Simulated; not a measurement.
MoPt:
```yaml
crystal:
  lattice:
    - [2.69978, 0.00000, 0.00000]
    - [0.00000, 2.69978, 0.00000]
    - [0.00000, 0.00000, 4.08978]
  atoms:
    - { symbol: Pt, position: [0.00000, 0.00000, 0.00000] }
    - { symbol: Mo, position: [0.50000, 0.50000, 0.50000] }
```

Relaxed with PBEsol. Special points in fractions of this cell's reciprocal vectors: Γ (0.000, 0.000, 0.000); X (0.000, 0.500, 0.000); M (0.500, 0.500, 0.000); Z (0.000, 0.000, 0.500); R (0.000, 0.500, 0.500); A (0.500, 0.500, 0.500).

Task: List the band energies nearest the Fermi level at these points for the unnamed program at the PBEsol with spin–orbit coupling level (PAW).

Result: In eV from the Fermi level; about four levels below and three above (degenerate sets whole), none deeper than 8.9 eV; points with the same levels are listed once.

```csv
k,below,above
Γ,-1.31 -1.31 -0.98 -0.98,1.31 1.31 2.48 2.48
X,-2.80 -2.80 -2.20 -2.20,0.02 0.02 1.48 1.48
M,-6.72 -6.72 -6.56 -6.56,0.07 0.07 0.09 0.09
Z,-1.48 -1.48 -1.16 -1.16,0.70 0.70 0.87 0.87
R,-2.45 -2.45 -0.78 -0.78,0.41 0.41 0.44 0.44
A,-3.04 -3.04 -2.92 -2.92,0.20 0.20 0.64 0.64
```

Space group P4/mmm (L1₀ or tetragonal B2). The start of the workflow was typed in or built on a structure type; neither database checked (COD, Materials Project) lists it. Whether it is the stable phase at ambient conditions was not checked. The cell was relaxed with PBEsol under the symmetry of its start; of distortions, only those at the zone centre were tested. No spin polarisation was allowed.

Potentials: the earlier of the program's two PAW sets. The files were generated under PBE; for other functionals the program regenerates the frozen cores, and for LDA and PBEsol the local potential too.
